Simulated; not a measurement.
Input:

Input:
```yaml
crystal:
  lattice:
    - [-1.6191414822, 1.6191414822, 1.3675533328]
    - [1.6191414822, -1.6191414822, 1.3675533328]
    - [1.6191414822, 1.6191414822, -1.3675533328]
  atoms:
    - { symbol: Ru, position: [0.0, 0.0, 0.0], spin: 0.61 }
kpoints:
  mp_grid: { grid: [19, 19, 19] }
  band_path:
    path:
      - [[0.0, 0.0, 0.0], [0.0, 0.0, 0.5], [-0.5, 0.5, 0.5], [0.0, 0.0, 0.0], [0.4283441853, 0.4283441853, -0.4283441853]]  # Γ-X-M-Γ-Z
      - [[-0.4283441853, 0.5716558147, 0.4283441853], [-0.5, 0.5, 0.5]]  # Z_0-M
      - [[0.0, 0.0, 0.5], [0.25, 0.25, 0.25], [0.0, 0.5, 0.0], [0.0, 0.0, 0.0]]  # X-P-N-Γ
    npoints: 14
basis: { xc_grid: 2 }
hamiltonian:
  xc: pbe
  pseudopotentials: { kind: paw }
magnetization: { spin_polarized: true }
scf:
  n_extra_bands: 9
  convergence: { dr2_threshold: 0.0000000001 }
  occupations: { method: gaussian, width: 0.1 }
checkpoint: { write: metal.run }
output:
  forces: true
  stress: true
  eigenvalues: true
  cutoff_correction: 700 eV
  dos:
    e_range: [-15.0, 12.0]
    de: 0.05
    nscf_kmesh: { grid: [29, 29, 29] }
    projected: { site_lists: { cell: [Ru] } }
```

Output (shortened):

```
Pseudopotential: Ru, paw, valence charge 16
Functional definition: PBE
Crystal: 1 atoms, lattice volume = 14.341 Å³
Basis set: ecut = 420 eV, 273 PW (Γ), exchange–correlation on 36×36×36 points (8 copies of the dense FFT grid, shifted against one another)
Bands: 17, of which v1, the nominal top of the filled ones, is band 8 counted from 1 (7 counted from 0)
Symmetry: 16 space group operations
Space group: I4/mmm (ITA 139), of the structure as read, at distance tolerance 2.4e-5 Å
k-points: 550 of 6859
Starting moments: Σ|m| = 0.61 μB on 1 of 1 site
SCF iter   1: F=—  HF=-5879.164763 eV  |F-HF|=—  |Δ(HF+E_count)|=         —  Δρ=6.22e-2 (↑6.22e-2 ↓5.83e-2)  dr2=1.91e0  dr2_m=4.19e-2  M=0.445 μB ∫|m|=0.445 μB  β_m=0.30  ethr=3.10e-3  ⟨swp⟩=5.9  Hψ=93190  notcnv=0  defer=166
Mixer restart at iter 1: flushing history
preconditioner: auto → none
SCF iter   2: F=—  HF=-5878.483322 eV  |F-HF|=—  |Δ(HF+E_count)|=   6.81e-1  Δρ=4.08e-2 (↑3.83e-2 ↓4.08e-2)  dr2=7.85e-1  dr2_m=2.57e-2  M=0.481 μB ∫|m|=0.481 μB  β_m=0.56  ethr=3.10e-3  ⟨swp⟩=2.0  Hψ=33731  notcnv=0  defer=3418
SCF iter   3: F=—  HF=-5878.173347 eV  |F-HF|=—  |Δ(HF+E_count)|=   3.10e-1  Δρ=8.85e-3 (↑8.85e-3 ↓7.91e-3)  dr2=5.43e-3  dr2_m=5.68e-3  M=0.557 μB ∫|m|=0.558 μB  β_m=0.78  ethr=3.10e-3  ⟨swp⟩=2.5  Hψ=30588  notcnv=0  defer=3420
SCF iter   4: F=—  HF=-5878.171547 eV  |F-HF|=—  |Δ(HF+E_count)|=   1.80e-3  Δρ=2.24e-3 (↑2.07e-3 ↓2.24e-3)  dr2=4.29e-5  dr2_m=5.90e-4  M=0.586 μB ∫|m|=0.590 μB  β_m=0.89  ethr=3.39e-5  ⟨swp⟩=2.1  Hψ=32144  notcnv=0  defer=3371
SCF iter   5: F=—  HF=-5878.171582 eV  |F-HF|=—  |Δ(HF+E_count)|=   3.42e-5  Δρ=7.51e-4 (↑7.51e-4 ↓5.47e-4)  dr2=7.75e-6  dr2_m=5.45e-5  M=0.597 μB ∫|m|=0.601 μB  β_m=0.94  ethr=2.68e-7  ⟨swp⟩=2.0  Hψ=27720  notcnv=0  defer=3377
SCF iter   6: F=—  HF=-5878.171588 eV  |F-HF|=—  |Δ(HF+E_count)|=   6.38e-6  Δρ=1.00e-4 (↑1.00e-4 ↓9.79e-5)  dr2=4.95e-6  dr2_m=2.17e-8  M=0.602 μB ∫|m|=0.606 μB  β_m=0.96  ethr=4.84e-8  ⟨swp⟩=2.0  Hψ=27629  notcnv=0  defer=3381
SCF iter   7: F=—  HF=-5878.171586 eV  |F-HF|=—  |Δ(HF+E_count)|=   2.22e-6  Δρ=6.38e-6 (↑4.30e-6 ↓6.38e-6)  dr2=3.03e-9  dr2_m=2.02e-9  M=0.602 μB ∫|m|=0.606 μB  β_m=0.98  ethr=3.10e-8  ⟨swp⟩=2.3  Hψ=26692  notcnv=0  defer=3381
SCF iter   8: F=—  HF=-5878.171586 eV  |F-HF|=—  |Δ(HF+E_count)|=  9.50e-10  Δρ=2.60e-6 (↑2.60e-6 ↓1.58e-6)  dr2=1.26e-9  dr2_m=1.36e-10  M=0.602 μB ∫|m|=0.606 μB  β_m=0.89  ethr=1.89e-11  ⟨swp⟩=2.3  Hψ=27277  notcnv=0  defer=3381
SCF iter  10: F=-5878.171586 eV  HF=-5878.171586 eV  |F-HF|=9.09e-13  |Δ(HF+E_count)|=  9.09e-13  Δρ=5.42e-8 (↑5.42e-8 ↓3.82e-8)  dr2=5.31e-13  dr2_m=4.16e-14  M=0.602 μB ∫|m|=0.606 μB  ethr=1.00e-12  ⟨swp⟩=7.4  Hψ=83970  notcnv=0
SCF 1 converged in 10 iterations: F = -5878.171586 eV  dr2 = 5.31e-13
NSCF: frozen V_eff on 115 k-points
NSCF: frozen V_eff on 1800 k-points
SCF converged after 10 iterations
Magnetization: 0.6019 μB (8.3009 up, 7.6991 down)
Absolute magnetization: 0.6058 μB (∫|ρ↑−ρ↓|, with the PAW one-centre terms)
Spin contamination: 0.0041 ħ² per cell (⟨S²⟩ above its minimum at these occupations)
Per-site moments (μB) at R_I (Å): [(0.5728685848324658, 1.1001801409407392)]
Free energy (F): -5878.171586 eV
Harris-Foulkes:  -5878.171586 eV  (|F-HF|=9.09e-13)
Internal energy: -5878.164556 eV  (E = F + TS)
E sigma→0 (E₀):  -5878.168071 eV
Entropy (-TS):   -0.007029 eV (-7.029 meV/atom)
Estimated correction to a cutoff of 700 eV: -0.002566 eV
Fermi energy:    22.028474 eV
--- Per-component energies (eV) ---
  E_band       = -73.310154
  E_kinetic    = 513.595429
  E_local      = -1321.164075  (includes V_loc(G=0)·N_el)
  E_nonlocal   = 344.037545
  E_hartree    = 425.435495
  E_xc         = -190.012758
  E_vxc        = -238.484319  (∫ρ·V_xc dr)
  E_paw        = -3461.089681  (= ΣΔE_a)
  E_vpaw       = -222.165505  (= ΣTr[D̂ρ^β])
  E_aug_tail   = -0.000199  (compensation charges beyond the density's cutoff)
  E_ewald      = -2188.966312
  E_smearing   = -0.007029  (= −TS)
  E_closure    = 0.000000  (closes the sum)
  Σ components = -5878.171586   (vs F -5878.171586, Δ=0.00e0)
  [band-id]    e_kinetic+e_local+e_nonlocal+2·e_hartree+e_vxc+e_vpaw+e_augmentation_tail = -73.310135   (vs E_band -73.310154, Δ=1.88e-5)
--- Forces (eV/Å), atoms counted from 1 ---
  atom   1  Ru     0.00000000     0.00000000     0.00000000
  max |Σ_I F_I| component: 0.0 eV/Å
--- Stress (GPa, compression-positive) ---
        0.000515       0.000000       0.000000
        0.000000       0.000515       0.000000
        0.000000       0.000000       0.001739
  P = ⅓ Tr σ = 0.0009 GPa (0.009 kbar)
--- Band table (eV; the first three rows and the last of 1100) ---
  k-point 0 ↑: bands = ["-51.1233", "-20.6631", "-20.6631", "-20.4636", "14.2846", "18.3610", "20.0911", "20.0911", "20.5141", "22.3892", "38.0839", "38.0839", "41.7376", "49.4023", "49.4023", "49.5188", "49.8499"]
  k-point 1 ↑: bands = ["-51.1197", "-20.6881", "-20.6618", "-20.4693", "14.3900", "18.3852", "20.0584", "20.1754", "20.4589", "22.3577", "38.1604", "38.1653", "41.8819", "47.6981", "47.8744", "51.2640", "51.4777"]
  k-point 2 ↑: bands = ["-51.1092", "-20.7600", "-20.6579", "-20.4857", "14.6928", "18.4558", "19.9648", "20.3191", "20.4239", "22.2689", "38.2726", "38.3660", "42.3096", "46.2810", "46.4335", "51.7181", "53.6898"]
  k-point 549 ↓: bands = ["-50.4281", "-20.8001", "-20.7978", "-20.5999", "16.3695", "16.3956", "23.9366", "23.9677", "24.2107", "29.5411", "29.9380", "35.1209", "39.8868", "40.7000", "44.8058", "48.4287", "57.5172"]
```

Cost: about 90 core-seconds (a rough figure) on shared cores.

The start of the workflow was typed in or built on a structure type; neither database checked (COD, Materials Project) lists it. It is not the phase usual at ambient conditions (space group No. 194). The cell was relaxed with PBE under the symmetry of its start; whether a distortion lowers the energy is not shown. Magnetic state: ferromagnetic, chosen from 4 collinear starts compared on coarse meshes (ties went to the first, and starts can fall back to one state), not a proven ground state. Spin–orbit coupling is left out wherever it is not named.

Potentials: the later of the program's two PAW sets.

The program is a plane-wave DFT code.
